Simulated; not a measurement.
A starting guess for Si₂Mo:

```
CELL_PARAMETERS angstrom
     -1.60320     1.60320     3.92390
      1.60320    -1.60320     3.92390
      1.60320     1.60320    -3.92390
ATOMIC_POSITIONS crystal
  Mo 0.00000 0.00000 0.00000
  Si 0.33530 0.33530 0.00000
  Si 0.66470 0.66470 0.00000
```

Question: What pressure and largest force component does PBE (plane waves, PAW) find here?

Answer: 2.1 GPa and 0.02 eV/Å.

Question: Cell and atoms are relaxed under the start's symmetry. What changes?

Answer: The volume grows by 1.0 % and the energy changes by -1 meV/atom; space group I4/mmm. Structure at the end of this first relaxation, on a 10×10×10 k-mesh:
```
CELL_PARAMETERS angstrom
     -1.60888     1.60888     3.93549
      1.60888    -1.60888     3.93549
      1.60888     1.60888    -3.93549
ATOMIC_POSITIONS crystal
  Mo 0.00000 0.00000 0.00000
  Si 0.33528 0.33528 0.00000
  Si 0.66472 0.66472 0.00000
```

The PBE relaxation kept the symmetry of its start. The run is not spin-polarised.

Potentials: the later of the program's two PAW sets.
